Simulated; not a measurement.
RuN3:
```
CELL_PARAMETERS angstrom
      3.77522     0.00000     0.00000
      0.00000     3.77522     0.00000
      0.00000     0.00000     3.77522
ATOMIC_POSITIONS crystal
  Ru 0.00000 0.00000 0.00000
  N  0.00000 0.50000 0.00000
  N  0.50000 0.00000 0.00000
  N  0.00000 0.00000 0.50000
```
The run is spin-polarised and ended with small moments: 0.04 μB on Ru and -0.10 μB on each N.

Relaxed with PBEsol. Special points in fractions of this cell's reciprocal vectors: Γ (0.000, 0.000, 0.000); X (0.000, 0.500, 0.000); M (0.500, 0.500, 0.000); R (0.500, 0.500, 0.500).

### Question
List the band energies nearest the Fermi level at these points for the unnamed program at the PBEsol level (PAW).

### Answer
In eV from the Fermi level; about four levels below and three above (degenerate sets whole), none deeper than 8.9 eV; … stands for higher levels left out; points with the same levels are listed once.

| k | below | above |
|---|---|---|
| Γ ↑ | -0.59 -0.59 -0.59 -0.07 -0.07 -0.07 | … |
| X ↑ | -2.21 -1.09 -0.21 -0.21 | 1.51 1.92 1.92 |
| M ↑ | -4.96 -4.96 -2.00 -1.58 -1.58 | 1.03 1.80 1.95 1.95 |
| R ↑ | -6.61 -6.61 -6.61 -6.35 | 1.05 1.05 1.05 |
| Γ ↓ | -0.78 -0.78 -0.78 -0.21 -0.21 -0.21 | … |
| X ↓ | -2.36 -1.27 -0.36 -0.36 | 1.48 1.81 1.81 |
| M ↓ | -5.00 -5.00 -2.08 -1.74 -1.74 | 0.82 1.75 1.83 1.83 |
| R ↓ | -6.67 -6.67 -6.67 -6.40 | 0.84 0.84 0.84 |

Space group Pm-3m (ReO3 type). The start of the workflow was typed in or built on a structure type; neither database checked (COD, Materials Project) lists it. Its standing as an ambient phase is unchecked. The cell was relaxed with PBEsol under the symmetry of its start; whether a distortion lowers the energy is not shown. The final state has a weak net moment (0.26 μB per cell in size), mostly on N, with Ru opposed to it. It is not a proven ground state: a run on a coarser k-mesh (9×9×9 against 11×11×11 here) started ferromagnetic and ended non-magnetic, so the small splitting between ↑ and ↓ levels is uncertain. Its formation energy is positive at this level, so the cell may be metastable or incomplete. No Hubbard U is applied. Scalar-relativistic: spin–orbit coupling is off unless named, which matters more the heavier the elements.

Potentials: the earlier of the program's two PAW sets. The files were generated under PBE; for other functionals the program regenerates the frozen cores, and for LDA and PBEsol the local potential too.
